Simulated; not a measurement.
Task: Each is relaxed and computed with plane-wave PAW r²SCAN. Which is the only one with a gap?
A. Cs2LiIrC6N6, Fm-3m (Pearson symbol cF64)
B. CeC2, MoSi2 or CaC2 type
C. TiC, rock salt
D. Nb2GaC, P6_3/mmc (Nb on 4f, Ga on 2d, C on 2a)

Result: A, Cs2LiIrC6N6, Fm-3m (Pearson symbol cF64). Cs2LiIrC6N6: gap 5.92 eV (indirect); CeC2: metal; TiC: metal; Nb2GaC: metal. The 4f shell is in the valence, and the state reached may lie above the lowest one. Standing as an ambient phase not checked: Cs2LiIrC6N6, Fm-3m (Pearson symbol cF64); CeC2, MoSi2 or CaC2 type; Nb2GaC, P6_3/mmc (Nb on 4f, Ga on 2d, C on 2a). Began spin-polarised and lost the moments: CeC2, MoSi2 or CaC2 type. All cells were relaxed under the symmetry of their starts (and spin orders); stability against distortions was not tested throughout. Rows with no word on spin ran without spin polarisation. No Hubbard U is applied. Scalar-relativistic: spin–orbit coupling is off unless named, which matters more the heavier the elements.

Potentials: the later of the program's two PAW sets.
